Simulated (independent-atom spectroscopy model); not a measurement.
Calculated by the mixture rule from the Elam, Ravel and Sieber tables (narrow beam). Densities come from database cells, mostly DFT-relaxed, and some compounds are hypothetical. Photon energy 150 keV.

Q: Order these materials by narrow-beam half-value layer (mm), smallest first.
A. Li₂CuP₂O₇ (2.714 g/cm³)
B. Be (1.85 g/cm³)
C. NaTbGeO₄ (5.234 g/cm³)
D. NdCrS₃ (5.035 g/cm³)
E. Li₃Tl₂Cd (7.706 g/cm³)

A: E (0.563), C (1.98), D (2.50), A (16.1), B (31.5).
